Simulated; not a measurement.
In plane-wave PAW PBEsol, NbO in the cubic phase (Pm-3m; Nb on 3c, O on 3d) relaxes to a = 4.191 Å. Nb has 4 nearest neighbours from 2.10 Å (square planar); O has 4 nearest neighbours from 2.10 Å (square planar). Against the elements it lies at -2.09 eV/atom, with no fitted shifts.

Electronic character: metallic (no gap). Gap from PBEsol with spin–orbit coupling: none (metallic).

The bulk modulus is 264 GPa. The relaxed-ion elastic constants in GPa are C11 = 578, C12 = 106, C44 = 118. The elastic constants imply a Debye temperature near 661 K. The highest mode at Γ lies at 507 cm⁻¹.

The workflow started from an entry of the Crystallography Open Database (COD), which files this formula under 3 space groups. Its standing as an ambient phase is unchecked. The PBEsol relaxation kept the symmetry of its start; of distortions, only those at the zone centre were tested. No spin polarisation was allowed. With an odd number of electrons in the cell and no spin polarisation, the count alone makes it a metal. As this level gives no gap, shear constants depend on the k-mesh and smearing (Fermi–Dirac, 0.1 eV here). As this level gives no gap, phonon frequencies hold no LO–TO term and depend on the k-mesh and smearing (Fermi–Dirac, 0.1 eV here). The references are the lowest solids computed at this level, not always the standard phases (solids in place of the gases). Scalar-relativistic: spin–orbit coupling is off unless named, which matters more the heavier the elements.

Potentials: the later of the program's two PAW sets.
